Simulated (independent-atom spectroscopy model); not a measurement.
## X-ray reflectivity of Au / GaN

Calculated: specular X-ray reflectivity by Parratt recursion with Névot-Croce roughness and Henke factors; no beam divergence or background; θ is the grazing angle of incidence, not 2θ. Photon energy 8047.8 eV; layers from the top.

| layer | density (g/cm³) | thickness (nm) | roughness of its top (nm) |
| --- | --- | --- | --- |
| Au | 16.93 | 1.74 | 0.58 |
| GaN | 6.15 | substrate | 0.58 |

```
θ (°)  log₁₀ R
  0.1    -0.02
 0.15    -0.03
  0.2    -0.04
 0.25    -0.06
  0.3    -0.09
 0.35    -0.40
  0.4    -0.73
 0.45    -0.93
  0.5    -1.09
 0.55    -1.22
  0.6    -1.35
 0.65    -1.46
  0.7    -1.57
 0.75    -1.67
  0.8    -1.77
 0.85    -1.87
  0.9    -1.97
 0.95    -2.07
    1    -2.17
 1.05    -2.27
  1.1    -2.36
 1.15    -2.46
  1.2    -2.57
 1.25    -2.67
  1.3    -2.77
 1.35    -2.88
  1.4    -2.99
 1.45    -3.10
  1.5    -3.21
 1.55    -3.33
  1.6    -3.44
 1.65    -3.56
  1.7    -3.69
 1.75    -3.82
  1.8    -3.95
 1.85    -4.09
  1.9    -4.23
 1.95    -4.37
    2    -4.52
 2.05    -4.68
```

The reflectivity stays below one half from 0.35° on. Away from its ends the grid shows no minima deeper than 0.02 in log₁₀ R, and log₁₀ R is -4.7 at 2.05°.
